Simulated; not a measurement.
Method: PBEsol, scalar-relativistic; no spin polarisation; PAW, 420 eV, 8×8×8 k-mesh, Gaussian smearing of 0.05 eV. The datasets are the program's generated set soft_2.

A crystal of composition XSb, relaxed at this level of theory, gives this pattern between 10° and 80°.

Cu Kα1 powder pattern (kinematic, no thermal factors).
```tsv
2θ (°)	relative intensity
23.34	10
33.24	100
41.01	3
47.72	19
53.77	5
59.39	39
69.78	12
74.70	3
79.51	17
```

Which lattice and cell does the pattern come from?

Cubic, space group Pm-3m (No. 221), a = 3.809 Å, b = 3.809 Å, c = 3.809 Å, α = 90.00°, β = 90.00°, γ = 90.00°. The line positions fix the lattice at most, not the space group, and lines under 1 % of the strongest aren't listed; this is the group of the computed cell.

The calculation on XSb, where X is one element, gave:

```
Band gap                                              : zero (metallic)
Density of states at the Fermi level                  : 1.1 states/(eV·atom)
f electrons (orthogonalised atomic orbitals)          : X 0.55
Formation energy from the elements (0 K, uncorrected) : -0.85 eV/atom
Bulk modulus (Birch–Murnaghan)                        : 92 GPa
Pressure derivative B0′                               : 4.1
```

Sites: X on 1a, Sb on 1b.

Which element is X?
A. Pa
B. Ra
C. Th
D. Ac

C. X is Th, so the compound is ThSb.

The start was a prototype's sites filled with these elements. The Crystallography Open Database lists the compound in space group Fm-3m (rock salt), so this is a trial structure.

For elements this heavy, spin–orbit coupling would shift levels and gaps; it isn't included here. The cell is a metal with an odd number of electrons, and spin polarisation wasn't tried.

Time and hardware: 5 of the runs behind this (PBEsol single point; inputs of 2 atoms) took 0.95 to 2.6 s of wall time each (median 0.98 s), on 4 threads (processor not recorded). The program was a development build.
